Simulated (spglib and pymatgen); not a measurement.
Space group Pm-3n (No. 223); a = b = c = 4.890 Å, α = β = γ = 90.00°

| atom | site | symmetry | x | y | z |
|---|---|---|---|---|---|
| Si | 2a | m-3. | 0.0000 | 0.0000 | 0.0000 |
| Mo | 6c | -4m.2 | 0.0000 | 0.5000 | 0.2500 |

Q: List the strongest reflections for Cu Kα radiation (λ = 1.54184 Å).

A: Simulated powder pattern, Cu Kα, λ = 1.54184 Å (kinematic, ideal powder, no thermal factors, no anomalous dispersion; the 30 strongest lines at most, above 1 %, up to 2θ = 90°):

```csv
2θ (°),d (Å),I/Imax (%),hkl
25.77,3.458,22,(110)
36.76,2.445,15,(200)
41.29,2.187,100,(210)
45.44,1.996,31,(211)
52.97,1.729,3.0,(220)
59.81,1.546,4.1,(310)
66.21,1.412,14,(222)
69.29,1.356,21,(320)
72.30,1.307,15,(321)
78.20,1.222,10.0,(400)
83.96,1.153,2.3,(411)+(330)
89.67,1.093,4.6,(420)
```

The structure is the DFT-relaxed one (GGA, GGA+U or r2SCAN) of Materials Project entry mp-1275. Analysis: spglib and pymatgen, 0.01 Å.
